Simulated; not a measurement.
Input:

Input:
```yaml
crystal:
  lattice:
    - [2.0173931994, -5.2346640305, 0.0]
    - [2.0173931994, 5.2346640305, 0.0]
    - [0.0, 0.0, 5.7570694189]
  atoms:
    - { symbol: Y, position: [0.31016462, 0.68983538, 0.75] }
    - { symbol: Y, position: [0.68983538, 0.31016462, 0.25] }
    - { symbol: Al, position: [0.0, 0.0, 0.0] }
    - { symbol: Al, position: [0.0, 0.0, 0.5] }
    - { symbol: Ge, position: [0.3949701645, 0.6050298355, 0.25] }
    - { symbol: Ge, position: [0.6050298355, 0.3949701645, 0.75] }
kpoints:
  mp_grid: { grid: [11, 11, 7] }
  band_path:
    path:
      - [[0.0, 0.0, 0.0], [-0.5, 0.5, 0.0], [-0.2871315849, 0.7128684151, 0.0]]  # Γ-Y-C_0
      - [[0.2871315849, 0.2871315849, 0.0], [0.0, 0.0, 0.0], [0.0, 0.0, 0.5], [0.2871315849, 0.2871315849, 0.5]]  # Σ_0-Γ-Z-A_0
      - [[-0.2871315849, 0.7128684151, 0.5], [-0.5, 0.5, 0.5], [-0.5, 0.5, 0.0]]  # E_0-T-Y
      - [[0.0, 0.0, 0.0], [0.0, 0.5, 0.0], [0.0, 0.5, 0.5], [0.0, 0.0, 0.5], [-0.5, 0.5, 0.5]]  # Γ-S-R-Z-T
    npoints: 10
hamiltonian:
  xc: r2scan
  pseudopotentials: { kind: paw }
scf:
  n_extra_bands: 12
  convergence: { dr2_threshold: 0.0000000001 }
  occupations: { method: gaussian, width: 0.05 }
checkpoint: { write: metal.run }
output:
  forces: true
  stress: true
  eigenvalues: true
  cutoff_correction: 700 eV
  dos:
    e_range: [-15.0, 12.0]
    de: 0.05
    nscf_kmesh: { grid: [17, 17, 11] }
    projected: { site_lists: { cell: [Al, Ge, Y] } }
```

Output (shortened):

```
Pseudopotential: Y, paw, valence charge 11
Pseudopotential: Al, paw, valence charge 3
Pseudopotential: Ge, paw, valence charge 14
Functional definition: r2SCAN
Crystal: 6 atoms, lattice volume = 121.594 Å³
Basis set: ecut = 500 eV, 3097 PW (Γ), exchange–correlation on 180×180×180 points (64 copies of the dense FFT grid, shifted against one another)
Bands: 40, of which v1, the nominal top of the filled ones, is band 28 counted from 1 (27 counted from 0)
Symmetry: 8 space group operations
Space group: Cmcm (ITA 63), of the structure as read, at distance tolerance 5.0e-5 Å
k-points: 144 of 847
SCF iter   1: F=—  HF=-17410.378687 eV  |F-HF|=—  |Δ(HF+E_count)|=         —  Δρ=6.58e-3  dr2=8.61e-2  dr2_τ=2.22e-2  ethr=1.77e-3  ⟨swp⟩=5.9  Hψ=23402  notcnv=0  defer=66
preconditioner: auto → Kerker (q_TF=auto, 2.398 Å⁻¹)
SCF iter   2: F=—  HF=-17410.484958 eV  |F-HF|=—  |Δ(HF+E_count)|=   1.06e-1  Δρ=4.01e-3  dr2=3.64e-2  dr2_τ=2.36e-4  ethr=1.54e-4  ⟨swp⟩=2.0  Hψ=11590  notcnv=0  defer=794
SCF iter   3: F=—  HF=-17410.480227 eV  |F-HF|=—  |Δ(HF+E_count)|=   4.73e-3  Δρ=1.78e-3  dr2=6.66e-3  dr2_τ=1.93e-4  ethr=6.50e-5  ⟨swp⟩=2.5  Hψ=8146  notcnv=0  defer=794
SCF iter   4: F=—  HF=-17410.479544 eV  |F-HF|=—  |Δ(HF+E_count)|=   6.84e-4  Δρ=4.27e-4  dr2=2.20e-4  dr2_τ=1.21e-5  ethr=1.19e-5  ⟨swp⟩=2.7  Hψ=8770  notcnv=0  defer=794
SCF iter   5: F=—  HF=-17410.479648 eV  |F-HF|=—  |Δ(HF+E_count)|=   1.05e-4  Δρ=1.60e-4  dr2=5.72e-5  dr2_τ=1.63e-6  ethr=3.93e-7  ⟨swp⟩=2.0  Hψ=7268  notcnv=0  defer=794
SCF iter   6: F=—  HF=-17410.479668 eV  |F-HF|=—  |Δ(HF+E_count)|=   1.92e-5  Δρ=3.80e-5  dr2=3.64e-6  dr2_τ=3.79e-8  ethr=1.02e-7  ⟨swp⟩=2.0  Hψ=6490  notcnv=0  defer=794
SCF iter   7: F=—  HF=-17410.479622 eV  |F-HF|=—  |Δ(HF+E_count)|=   4.52e-5  Δρ=1.05e-5  dr2=2.42e-7  dr2_τ=2.46e-9  ethr=6.49e-9  ⟨swp⟩=2.0  Hψ=8978  notcnv=0  defer=794
SCF iter   8: F=—  HF=-17410.479623 eV  |F-HF|=—  |Δ(HF+E_count)|=   8.76e-8  Δρ=2.10e-6  dr2=7.22e-9  dr2_τ=1.56e-10  ethr=4.32e-10  ⟨swp⟩=2.0  Hψ=7276  notcnv=0  defer=794
SCF iter  10: F=-17410.479623 eV  HF=-17410.479623 eV  |F-HF|=7.28e-12  |Δ(HF+E_count)|=  8.73e-11  Δρ=1.09e-7  dr2=1.76e-11  dr2_τ=8.51e-13  ethr=1.00e-12  ⟨swp⟩=9.6  Hψ=23463  notcnv=0
SCF 1 converged in 10 iterations: F = -17410.479623 eV  dr2 = 1.76e-11
NSCF: frozen V_eff on 114 k-points
NSCF: frozen V_eff on 486 k-points
SCF converged after 10 iterations
Free energy (F): -17410.479623 eV
Harris-Foulkes:  -17410.479623 eV  (|F-HF|=7.28e-12)
Internal energy: -17410.477939 eV  (E = F + TS)
E sigma→0 (E₀):  -17410.478781 eV
Entropy (-TS):   -0.001683 eV (-0.281 meV/atom)
Estimated correction to a cutoff of 700 eV: -0.006023 eV
Fermi energy:    10.782062 eV
--- Per-component energies (eV) ---
  E_band       = -433.012251
  E_kinetic    = 882.978519
  E_local      = -6136.396302  (includes V_loc(G=0)·N_el)
  E_nonlocal   = 957.223662
  E_hartree    = 2616.274104
  E_xc         = -551.551932
  E_vxc        = -647.469824  (∫ρ·V_xc dr)
  E_paw        = -10697.060569  (= ΣΔE_a)
  E_vpaw       = -756.258501  (= ΣTr[D̂ρ^β])
  E_aug_tail   = 0.000036  (compensation charges beyond the density's cutoff)
  E_vtau       = 34.361941  (kinetic-family band-sum trace: ∫τ·v_τ [+ j·A + Jᵃ·Aᵃ] dr)
  E_ewald      = -4479.345803
  E_core_change = -2.599655  (= ΣΔE_core)
  E_smearing   = -0.001683  (= −TS)
  E_closure    =  0.000000  (closes the sum)
  Σ components = -17410.479623   (vs F -17410.479623, Δ=0.00e0)
  [band-id]    e_kinetic+e_local+e_nonlocal+2·e_hartree+e_vxc+e_vpaw+e_augmentation_tail+e_vtau = -433.012261   (vs E_band -433.012251, Δ=-1.02e-5)
--- Forces (eV/Å), atoms counted from 1 ---
  atom   1  Y      0.00000000     0.00053674     0.00000000
  atom   2  Y      0.00000000    -0.00053674     0.00000000
  atom   3  Al     0.00000000     0.00000000     0.00000000
  atom   4  Al     0.00000000     0.00000000     0.00000000
  atom   5  Ge     0.00000000     0.00004015     0.00000000
  atom   6  Ge     0.00000000    -0.00004015     0.00000000
  max |Σ_I F_I| component: 2.17e-19 eV/Å
--- Stress (GPa, compression-positive) ---
        0.001809       0.000000       0.000000
        0.000000      -0.002857       0.000000
        0.000000       0.000000       0.005786
  P = ⅓ Tr σ = 0.0016 GPa (0.016 kbar)
--- Band table (eV; the first three rows and the last of 144) ---
  k-point 0: bands = ["-33.2296", "-33.2002", "-13.9421", "-13.9317", "-13.9291", "-13.9278", "-13.9215", "-13.9178", "-13.8942", "-13.8887", "-13.8806", "-13.8733", "-12.7363", "-12.6490", "-12.6460", "-12.5425", "-12.4875", "-12.4520", "-0.7308", "1.5697", …
  k-point 1: bands = ["-33.2281", "-33.2017", "-13.9425", "-13.9322", "-13.9296", "-13.9295", "-13.9209", "-13.9177", "-13.8938", "-13.8879", "-13.8824", "-13.8724", "-12.7322", "-12.6564", "-12.6379", "-12.5379", "-12.4928", "-12.4563", "-0.6384", "1.4211", …
  k-point 2: bands = ["-33.2240", "-33.2057", "-13.9430", "-13.9337", "-13.9328", "-13.9309", "-13.9197", "-13.9176", "-13.8926", "-13.8856", "-13.8851", "-13.8726", "-12.7228", "-12.6742", "-12.6134", "-12.5250", "-12.5100", "-12.4685", "-0.3720", "1.0336", …
  k-point 143: bands = ["-33.2178", "-33.2115", "-13.9393", "-13.9386", "-13.9264", "-13.9251", "-13.9208", "-13.9198", "-13.8970", "-13.8944", "-13.8791", "-13.8771", "-12.7418", "-12.7193", "-12.5581", "-12.5191", "-12.5143", "-12.4931", "0.5304", "0.9089", …
```

Cost: very roughly 4 core-minutes on shared cores.

The first step of the workflow began from a Materials Project structure, measured or hypothetical; the Crystallography Open Database files this formula in space group No. 63, but the cells were not matched. Whether it is the stable phase at ambient conditions was not checked. The r²SCAN relaxation kept the symmetry of its start; whether a distortion lowers the energy is not shown. No spin polarisation was allowed. Spin–orbit coupling is left out wherever it is not named.

Potentials: the later of the program's two PAW sets.

The program is a plane-wave DFT code.
